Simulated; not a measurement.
Si (diamond, Fd-3m) under volume change, r²SCAN (plane waves, PAW), scaled uniformly.

| V (Å³/atom) | E − E(relaxed) (meV/atom) | P (GPa) | gap on the k-mesh (eV) |
|---|---|---|---|
| 18.356 | 58.1 | 11.12 | 0.60 |
| 18.961 | 24.4 | 6.82 | 0.67 |
| 19.567 | 5.8 | 3.15 | 0.73 |
| 20.172 | 0.0 | 0.00 | 0.78 |
| 20.777 | 5.2 | -2.70 | 0.84 |
| 21.382 | 19.9 | -5.00 | 0.88 |
| 21.987 | 42.5 | -6.95 | 0.93 |

Problem. What does a third-order Birch–Murnaghan fit give for V₀, B₀ and B′?

Solution. V₀ = 20.17 Å³/atom, B₀ = 96.8 GPa, B′ = 4.2.

Problem. How does the gap respond to pressure near equilibrium?

Solution. dE_g/d ln V ≈ 1.8 eV, so dE_g/dP = −(dE_g/d ln V)/B₀ ≈ -19 meV/GPa (for the gap sampled on this mesh).

The cell was relaxed with r²SCAN under the symmetry of its start; phonons on a q-mesh show no instability.

Potentials: the later of the program's two PAW sets.
